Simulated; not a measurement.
# Calculated with an electronic-structure code: Ag₂S, vacancy hop by nudged elastic band

The input file (plane waves):

```yaml
crystal:
  lattice:
    - [8.26777626, 0.0, 0.0]
    - [0.0, 5.81077985, 0.0]
    - [-0.53628409, 0.0, 8.03390649]
  atoms:
    - { symbol: Ag, position: [0.36782972, 0.03926507, 0.29006019] }
    - { symbol: Ag, position: [0.38892561, 0.53070833, 0.20725976] }
    - { symbol: Ag, position: [0.13284683, 0.97027169, 0.70892777] }
    - { symbol: Ag, position: [0.11998752, 0.46477523, 0.79174654] }
    - { symbol: Ag, position: [0.12843184, 0.29707307, 0.4291425] }
    - { symbol: Ag, position: [0.12536147, 0.7963575, 0.07044236] }
    - { symbol: Ag, position: [0.3753292, 0.70157514, 0.56617637] }
    - { symbol: Ag, position: [0.378261, 0.20627117, 0.93137394] }
    - { symbol: S, position: [0.11102616, 0.26351103, 0.10745687] }
    - { symbol: S, position: [0.13460187, 0.7681064, 0.39178419] }
    - { symbol: S, position: [0.38559082, 0.738498, 0.89193993] }
    - { symbol: S, position: [0.3597283, 0.23681376, 0.60452966] }
    - { symbol: Ag, position: [0.86557047, 0.02797642, 0.28863933] }
    - { symbol: Ag, position: [0.88396262, 0.53512444, 0.20286472] }
    - { symbol: Ag, position: [0.62842645, 0.97719345, 0.70776427] }
    - { symbol: Ag, position: [0.62213097, 0.46493852, 0.7912397] }
    - { symbol: Ag, position: [0.63124017, 0.29566858, 0.43158514] }
    - { symbol: Ag, position: [0.62197084, 0.79396898, 0.07544952] }
    - { symbol: Ag, position: [0.87150902, 0.70283323, 0.56624695] }
    - { symbol: Ag, position: [0.88003775, 0.197467, 0.92973697] }
    - { symbol: S, position: [0.61367063, 0.26728741, 0.10395249] }
    - { symbol: S, position: [0.88564837, 0.73637999, 0.89409242] }
    - { symbol: S, position: [0.86240949, 0.23331725, 0.60528027] }
kpoints:
  mp_grid: { grid: [2, 3, 2] }
magnetization:
  spin_polarized: false
scf:
  occupations: { method: cold, width: 0.15 }
hamiltonian:
  pseudopotentials: { kind: paw }
  xc: pbe
basis:
  ecutwfc: 420
neb:
  images: 5
  relax_end_points: true
  climbing: true
  f_tol: 0.1
  max_iterations: 40
  order_check: false
  final_atoms:
    - { symbol: Ag, position: [0.36782972, 0.03926507, 0.29006019] }
    - { symbol: Ag, position: [0.38892561, 0.53070833, 0.20725976] }
    - { symbol: Ag, position: [0.13284683, 0.97027169, 0.70892777] }
    - { symbol: Ag, position: [0.11998752, 0.46477523, 0.79174654] }
    - { symbol: Ag, position: [0.12843184, 0.29707307, 0.4291425] }
    - { symbol: Ag, position: [0.12536147, 0.7963575, 0.07044236] }
    - { symbol: Ag, position: [0.3753292, 0.70157514, 0.56617637] }
    - { symbol: Ag, position: [0.378261, 0.20627117, 0.93137394] }
    - { symbol: S, position: [0.11102616, 0.26351103, 0.10745687] }
    - { symbol: S, position: [0.13460187, 0.7681064, 0.39178419] }
    - { symbol: S, position: [0.38559082, 0.738498, 0.89193993] }
    - { symbol: S, position: [0.64084355, -0.23029219, 0.39284805] }
    - { symbol: Ag, position: [0.86557047, 0.02797642, 0.28863933] }
    - { symbol: Ag, position: [0.88396262, 0.53512444, 0.20286472] }
    - { symbol: Ag, position: [0.62842645, 0.97719345, 0.70776427] }
    - { symbol: Ag, position: [0.62213097, 0.46493852, 0.7912397] }
    - { symbol: Ag, position: [0.63124017, 0.29566858, 0.43158514] }
    - { symbol: Ag, position: [0.62197084, 0.79396898, 0.07544952] }
    - { symbol: Ag, position: [0.87150902, 0.70283323, 0.56624695] }
    - { symbol: Ag, position: [0.88003775, 0.197467, 0.92973697] }
    - { symbol: S, position: [0.61367063, 0.26728741, 0.10395249] }
    - { symbol: S, position: [0.88564837, 0.73637999, 0.89409242] }
    - { symbol: S, position: [0.86240949, 0.23331725, 0.60528027] }
```

Run with:

```bash
dft run input.yaml --threads 4 --pin off --max-ram 8192MiB --backend cpu --events-out ev --progress --plain --runs-dir out
```

Origin of the cell: a database entry, scaled a little.

The cell is 2×1×1 cells of Ag2S with one S taken out; atom 12 (S) hops into the empty site, 4.03 Å away before the end points are relaxed. All atoms were shaken by about 0.02 Å first.

Output (shortened):

```
Warning: neb: disabling space-group detection — the band's intermediate images generally break the endpoint symmetry, so no spatial operation reduces the k-mesh or symmetrises the density, ex […]
Pseudopotentials: kind: paw
Pseudopotential: Ag, paw, valence charge 19, recommended cutoff 420 eV (normal), Ag.paw
Pseudopotential: S, paw, valence charge 6, recommended cutoff 420 eV (normal), S.paw
Functional definition: PBE
  exchange = pbe_x(kappa = kappa, mu = beta*pi^2/3)
  correlation = pbe_c(beta = beta)
parallel-image band execution: 4 concurrent image workers
NEB image 0
Crystal: 23 atoms, lattice volume = 385.967 Å³
Basis set: ecut = 420 eV, 7539 PW (Γ), exchange–correlation on 120×80×108 points (8 copies of the dense FFT grid, shifted against one another)
Bands: 208, of which v1, the nominal top of the filled ones, is band 173 counted from 1 (172 counted from 0)
[… 6 lines left out …]
Initial density: superposition of atomic densities (neutral atoms: chi_scale 0, normalization atom), corrected by the library's trained network
Functional: x = pbe(κ = 0.804, μ = 0.219515), c = pbe(β = 0.066725)
SCF iter   1: F=—  HF=-127758.669763 eV  Δρ=3.00e-3  dr2=5.95e-2  defer=17
SCF iter   2: F=—  HF=-127758.669067 eV  S|Δr|=    0.00e0  Δρ=1.69e-3  dr2=2.54e-2  defer=17
SCF iter   3: F=—  HF=-127758.665655 eV  S|Δr|=    0.00e0  Δρ=6.07e-4  dr2=5.17e-3  defer=17
[… 4 lines left out …]
SCF iter   8: F=—  HF=-127758.664412 eV  S|Δr|=    0.00e0  Δρ=1.04e-5  dr2=1.06e-6  defer=17
SCF iter   9: F=—  HF=-127758.664413 eV  S|Δr|=    0.00e0  Δρ=3.92e-6  dr2=1.12e-7  defer=17
SCF iter  10: F=-127758.664412 eV  HF=-127758.664413 eV  S|Δr|=    0.00e0  Δρ=1.76e-6  dr2=2.79e-8
NEB iter   1: max|band force component| = 3.602e1 eV/Å  barrier→ = 20.4699 eV  barrier← = 20.4703 eV  Δτ_max = 0.2000 Å  (72 SCF iters)
NEB iter   2: max|band force component| = 1.655e1 eV/Å  barrier→ = 9.3861 eV  barrier← = 9.3865 eV  Δτ_max = 0.2000 Å  (53 SCF iters)
NEB iter   3: max|band force component| = 7.745e0 eV/Å  barrier→ = 4.7659 eV  barrier← = 4.7663 eV  Δτ_max = 0.1966 Å  (47 SCF iters)
NEB iter   4: max|band force component| = 3.497e0 eV/Å  barrier→ = 2.6367 eV  barrier← = 2.6371 eV  Δτ_max = 0.1976 Å  (45 SCF iters)
NEB iter   5: max|band force component| = 1.276e0 eV/Å  barrier→ = 1.8713 eV  barrier← = 1.8717 eV  Δτ_max = 0.1843 Å  (39 SCF iters)
NEB iter   6: max|band force component| = 4.524e-1 eV/Å  barrier→ = 1.6472 eV  barrier← = 1.6476 eV  CI = image 3  Δτ_max = 0.1968 Å  (41 SCF iters)
NEB iter   7: max|band force component| = 1.888e0 eV/Å  barrier→ = 1.5134 eV  barrier← = 1.5138 eV  CI = image 4  Δτ_max = 0.1000 Å  (41 SCF iters)
NEB iter   8: max|band force component| = 1.568e0 eV/Å  barrier→ = 1.4641 eV  barrier← = 1.4645 eV  CI = image 3  Δτ_max = 0.1956 Å  (39 SCF iters)
NEB iter   9: max|band force component| = 3.631e-1 eV/Å  barrier→ = 1.4168 eV  barrier← = 1.4172 eV  CI = image 3  Δτ_max = 0.1337 Å  (40 SCF iters)
NEB iter  10: max|band force component| = 1.759e-1 eV/Å  barrier→ = 1.3371 eV  barrier← = 1.3375 eV  CI = image 3  Δτ_max = 0.1730 Å  (39 SCF iters)
NEB iter  11: max|band force component| = 2.558e-1 eV/Å  barrier→ = 1.2798 eV  barrier← = 1.2802 eV  CI = image 3  Δτ_max = 0.0875 Å  (39 SCF iters)
NEB iter  12: max|band force component| = 1.720e-1 eV/Å  barrier→ = 1.2288 eV  barrier← = 1.2292 eV  CI = image 3  Δτ_max = 0.0879 Å  (35 SCF iters)
NEB iter  13: max|band force component| = 1.415e-1 eV/Å  barrier→ = 1.1852 eV  barrier← = 1.1856 eV  CI = image 3  Δτ_max = 0.1754 Å  (35 SCF iters)
NEB iter  14: max|band force component| = 1.561e-1 eV/Å  barrier→ = 1.1326 eV  barrier← = 1.1330 eV  CI = image 3  Δτ_max = 0.0870 Å  (37 SCF iters)
NEB iter  15: max|band force component| = 9.319e-2 eV/Å  barrier→ = 1.1333 eV  barrier← = 1.1337 eV  CI = image 3  Δτ_max = 0.0604 Å  (35 SCF iters)
NEB iter  16: max|band force component| = 2.310e-1 eV/Å  barrier→ = 1.1306 eV  barrier← = 1.1310 eV  CI = image 3  Δτ_max = 0.0773 Å  (8 SCF iters)
NEB iter  17: max|band force component| = 8.330e-2 eV/Å  barrier→ = 1.1268 eV  barrier← = 1.1272 eV  CI = image 3  Δτ_max = 0.0541 Å  (34 SCF iters)
NEB iter  18: max|band force component| = 1.158e-1 eV/Å  barrier→ = 1.1223 eV  barrier← = 1.1227 eV  CI = image 3  Δτ_max = 0.0655 Å  (8 SCF iters)
NEB iter  19: max|band force component| = 7.289e-2 eV/Å  barrier→ = 1.1113 eV  barrier← = 1.1117 eV  CI = image 3  Δτ_max = 0.0866 Å  (33 SCF iters)
NEB iter  20: max|band force component| = 1.783e-1 eV/Å  barrier→ = 1.0946 eV  barrier← = 1.0950 eV  CI = image 3  Δτ_max = 0.1448 Å  (8 SCF iters)
NEB iter  21: max|band force component| = 8.454e-2 eV/Å  barrier→ = 1.0652 eV  barrier← = 1.0656 eV  CI = image 3  Δτ_max = 0.0000 Å  (37 SCF iters)
--- NEB band (7 images, 21 band iterations, 765 SCF iterations, 327 more in tests of the images' electronic states and relaxations of end points) ---
  forward barrier  = 1.065231 eV
  backward barrier = 1.065625 eV
  lagrangian_above_aufbau_ev (what the smearing adds, to first order; not taken off the barriers): saddle image -0.011088 eV, end points +0.008101 and +0.008143 eV
  climbing image's point = of an order that was not read
  energies are F+E_penalty+E_count in eV, relative to image 0
  image     s (Å)  Δ vs image 0  max|band force component| (eV/Å)
      0    0.0000      0.000000                                 —
      1    1.4458      0.270384                          3.008e-2
      2    2.8921      0.826892                          8.454e-2
  *   3    4.3380      1.065231                          7.601e-2
      4    5.6775      0.438778                          6.041e-2
      5    7.0169      0.112185                          1.051e-2
      6    8.3565     -0.000394                                 —
```

The converged band:

| image | path over all atoms (Å) | ΔF (eV) | S x | y | z (Å) |
| --- | --- | --- | --- | --- | --- |
| 0 | 0.00 | 0.000 | 3.15 | 1.22 | 4.80 |
| 1 | 1.45 | 0.270 | 3.41 | 1.01 | 4.67 |
| 2 | 2.89 | 0.827 | 3.42 | 0.69 | 4.50 |
| 3 | 4.34 | 1.065 | 3.58 | 0.05 | 4.07 |
| 4 | 5.68 | 0.439 | 3.89 | -0.75 | 3.73 |
| 5 | 7.02 | 0.112 | 4.28 | -1.05 | 3.39 |
| 6 | 8.36 | 0.000 | 4.59 | -1.23 | 3.23 |

Highest image (3), forces in eV/Å:

```xyz
23
Lattice="8.268 0.000 0.000 0.000 5.811 0.000 -0.536 0.000 8.034" Properties=species:S:1:pos:R:3:forces:R:3 pbc="T T T" image=3
Ag    3.058    1.213    1.947   -0.044    0.007   -0.002
Ag    2.674    3.974    2.469   -0.007    0.017    0.018
Ag    1.361    5.377    5.242   -0.009   -0.036   -0.002
Ag    0.392    1.960    6.326   -0.004   -0.004   -0.006
Ag    0.556    1.752    3.330    0.009    0.025    0.003
Ag    1.446    5.234    0.211    0.004   -0.053    0.010
Ag    2.748    2.418    4.843    0.013    0.026    0.077
Ag    2.970    0.885    7.173    0.005    0.022   -0.035
S     0.997    1.965    0.812    0.014    0.023   -0.047
S     0.418    5.019    2.754    0.008   -0.016    0.004
S     2.620    3.873    6.942    0.002   -0.050   -0.063
S     3.581    0.051    4.068    0.030   -0.024    0.002
Ag    5.895   -0.114    2.843   -0.006    0.006   -0.001
Ag    7.177    3.439    1.584   -0.009    0.023   -0.003
Ag    5.148    5.203    5.872   -0.020    0.012    0.014
Ag    5.147    2.414    6.383   -0.005    0.001   -0.006
Ag    5.049    2.958    3.413    0.016    0.009   -0.005
Ag    4.742    4.595    0.648   -0.039   -0.004    0.043
Ag    7.424    3.906    4.537    0.016    0.042    0.008
Ag    6.557    0.439    8.227   -0.005   -0.014   -0.009
S     5.281    1.895    0.865    0.013   -0.012    0.008
S     7.092    4.152    7.020    0.012    0.021   -0.007
S     6.715    1.378    4.734    0.009   -0.018    0.001
```

Barrier of this path: 1.07 eV forwards, 1.07 eV backwards, after 21 band iterations.

Caveats: the k mesh is coarse if the cell is a metal; a small cell with a neutral vacancy and no spin, whose shape can make like sites unlike; the cell is held at a rescaled volume, and strain moves barriers; the hop was drawn among near neighbours and need not be the easiest path; few images and a loose tolerance, and neither the top nor the ends were tested for their order; another atom moves far along the path.

Time: 25 min on 4 threads of Intel(R) Xeon(R) 6975P-C (Granite Rapids), with other jobs on the host, peak memory 3.7 GiB, from the program's own first density.
